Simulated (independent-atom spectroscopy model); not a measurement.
# X-ray reflectivity of IrO₂ / Si

Calculated: specular X-ray reflectivity by Parratt recursion with Névot-Croce roughness and Henke factors; no beam divergence or background; θ is the grazing angle of incidence, not 2θ. Photon energy 6930.3 eV; layers from the top.

```tsv
layer	density (g/cm³)	thickness (nm)	roughness of its top (nm)
IrO₂	10.71	3.5	0.89
Si	2.33	substrate	0.98
```

(θ (°), log₁₀ R): (0.100, -0.02), (0.150, -0.04), (0.200, -0.05), (0.250, -0.09), (0.300, -0.30), (0.350, -0.44), (0.400, -0.57), (0.450, -0.70), (0.500, -0.83), (0.550, -0.97), (0.600, -1.10), (0.650, -1.24), (0.700, -1.38), (0.750, -1.53), (0.800, -1.69), (0.850, -1.85), (0.900, -2.01), (0.950, -2.18), (1.000, -2.36), (1.050, -2.55), (1.100, -2.76), (1.150, -2.97), (1.200, -3.19), (1.250, -3.43), (1.300, -3.69), (1.350, -3.97), (1.400, -4.26), (1.450, -4.56), (1.500, -4.83), (1.550, -5.01), (1.600, -5.08), (1.650, -5.09), (1.700, -5.08), (1.750, -5.09), (1.800, -5.12), (1.850, -5.17), (1.900, -5.23), (1.950, -5.32), (2.000, -5.41), (2.050, -5.53), (2.100, -5.65), (2.150, -5.78), (2.200, -5.93), (2.250, -6.08), (2.300, -6.25), (2.350, -6.43), (2.400, -6.61), (2.450, -6.81), (2.500, -7.01), (2.550, -7.23)

The reflectivity stays below one half from 0.35° on. Away from its ends the grid shows no minima deeper than 0.02 in log₁₀ R, and log₁₀ R is -7.2 at 2.55°.
